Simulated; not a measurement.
**K: stiffness from a series of strains**

```xyz
1
Lattice="-2.6180 2.6180 2.6180 2.6180 -2.6180 2.6180 2.6180 2.6180 -2.6180" Properties=species:S:1:pos:R:3 pbc="T T T"
K     0.0000    0.0000    0.0000
```

The structure is an experimental refinement, used without relaxation.

Level of theory: DFT, PBEsol, all-electron LAPW, scalar-relativistic.

The runs use a Γ-centred 10×10×10 k mesh, Fermi–Dirac smearing of 0.08 eV, basis error target 0.5 meV/atom, no spin polarisation.

The strain is applied along the Cartesian axes of the cell as listed (the other components stay zero). Fractional coordinates are held (clamped ions).

σ is the change of stress from the unstrained cell, whose pressure is -0.03 GPa (positive in compression); in σ tension is positive, so slopes are stress–strain coefficients at that pressure. In a metal the k mesh adds noise.

Only quantities that a quadratic follows smoothly over the whole series are listed; rougher ones are left out.

```tsv
εxx = εyy	σzz (GPa)	σxx (GPa)
-0.0200	-0.16	-0.15
-0.0100	-0.08	-0.07
0.0000	0.00	0.00
0.0200	0.13	0.13
```

Question: Fit the series and read off the stiffness at zero strain.

Answer: Least-squares fits y = p0 + p1 x + p2 x² to the rows give σzz (GPa): p1 = 7.28, p2 = -34; σxx (GPa): p1 = 6.98, p2 = -27. So 2 C12 = 7 GPa and C11 + C12 = 7 GPa.

Question: One run, at εxx = εyy = 0.0100, is withheld. Predict its row.

Answer: The fits give 0.07, 0.07; the run gave 0.07, 0.07.

Run times: 5 timed runs behind this took 2.6 to 3.9 s of wall time each (median 3.7 s), on one thread of Arm Neoverse V2 or Intel Xeon Platinum 8488C (Sapphire Rapids). Launch command: `dft run input.yaml --threads 1 --pin off --max-ram 3072MiB --backend cpu --events-out ev --progress --plain --runs-dir out`. The hosts were shared with other jobs. The program was a development build.
